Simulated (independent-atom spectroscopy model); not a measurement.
LiYTl₂Cl₆: electron-excited X-ray lines

Material: LiYTl₂Cl₆, density 4.26 g/cm³ (from a DFT-relaxed cell). Simulated for a thin foil from relativistic binary-encounter-Bethe cross sections with tabulated yields, Coster-Kronig feeding and branching; no absorption or detector response. Only a fixed set of main lines is modelled (Kα, Kβ; from Sc Lℓ, Lη, Lα, Lβ1-4,6,15, Lγ1-3; from Gd Mα and Mβ, which are rough), and Siegbahn partners within 80 eV are merged at their weighted mean. Lines under 0.5 % are left out.

Conditions: 120 keV beam, spectrum up to 40 keV.

```tsv
energy (keV)	assignment	relative intensity
1.686	Y Lℓ	0.71
1.922	Y Lα1,2	18.2
1.996	Y Lβ1	7.7
2.068	Y Lβ3,4	1.1
2.270	Tl Mα1,2	55.8
2.362	Tl Mβ	29.2
2.622	Cl Kα1,2	100.0
2.816	Cl Kβ1,3	8.1
8.953	Tl Lℓ	1.6
10.172	Tl Lα2	3.2
10.268	Tl Lα1	28.2
11.931	Tl Lβ4	1.4
12.213	Tl Lβ1	10.8
12.269	Tl Lβ2,15	6.0
12.390	Tl Lβ3	1.5
14.291	Tl Lγ1	2.2
14.933	Y Kα1,2	8.7
16.734	Y Kβ1,3	1.4
```

Q: How do the shares of the listed intensity compare with the atomic fractions?

A: Tl: 48.9 % of the intensity, 20.0 % of the atoms; Cl: 37.8 % of the intensity, 60.0 % of the atoms; Y: 13.2 % of the intensity, 10.0 % of the atoms. Ionisation cross sections and fluorescence yields differ from line to line. No peak is listed for Li (not excited, outside the range or under the cut).
